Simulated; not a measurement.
hypothetical SiGe (wurtzite)

```
SiGe
1.0
    3.90400     0.00000     0.00000
   -1.95200     3.38096     0.00000
    0.00000     0.00000     6.45490
Ge Si
2 2
Cartesian
  1.95200   1.12699   6.45207
  0.00000   2.25397   3.22462
  1.95200   1.12699   4.03843
  0.00000   2.25397   0.81098
```

The slice is a (1 -1 0 0) plane (indices of the conventional cell) through the point (0.333, 0.667, 0.126) (fractional), spanned by u = [110] and v = [001] in vectors of this cell: u (3.90 Å) and v (6.45 Å, at 90° to u). It covers one period; positions are fractions (u, v).

Computed with r2SCAN (plane waves to 500 eV, PAW, scalar-relativistic). k mesh 10×10×5. Near the nuclei the fields are pseudised (PAW); where an atom keeps semicore shells as valence, they peak there. SiGe was placed on the wurtzite prototype; in this space group it isn't among the measured cells at hand, so it is a hypothetical phase, unless it forms under other conditions. SiGe was relaxed with its symmetry unable to fall.

**Question.** The ELF has a maximum in the middle third of the Ge–Si line. Where, and how high?

**Answer.** 0.93, 1.4 Å from Ge.

**Question.** What is the ELF at the midpoint of the shortest Ge–Si line in this plane (2.41 Å)?

**Answer.** 0.88.

**Question.** What is the valence density on the shortest Ge–Si line in this plane (2.41 Å), at its midpoint?

**Answer.** 0.54 e/Å³.

**Question.** Sketch the electron localisation function (ELF) on this plane as a map.

**Answer.** 
```
|xxx68987655678986xx|
|xx4799875445789974x|
|2368888654456888863|
|4567887644446788765|
|4566766543345667665|
|3445555443344555544|
|2222333333333333222|
|0001112333333211100|
|0000011233332110000|
|0000001233332100000|
|0000011234432110000|
|0001112334433211100|
|2222333344443333222|
|3344555544445555443|
|3345666654456666543|
|3334677765567776433|
|2234578766667875432|
|xx1346876666786431x|
|xxx24677655677642xx|
|xxx24566544566542xx|
|xxx23455433455432xx|
|xx1334542222454331x|
|2233444211112444332|
|4444543100001345444|
|7777642100001246777|
|9998642000000246899|
|9998742100001247899|
|9998653100001356899|
|7776654211112456677|
|xx3566543223456653x|
|xxx46775433457764xx|
|xxx57886544568875xx|
```
Scale: ten equal steps from 0.02 (start of '0') to 0.93 (end of '9'), in the order '0123456789'. Values: electron localisation function (ELF). The map has 19 points along u (one character each, u = 0 at the left) and 32 along v (v = 0 in the bottom row). Points within 0.5 Å of a nucleus are blanked (x), as the pseudised field means little there.
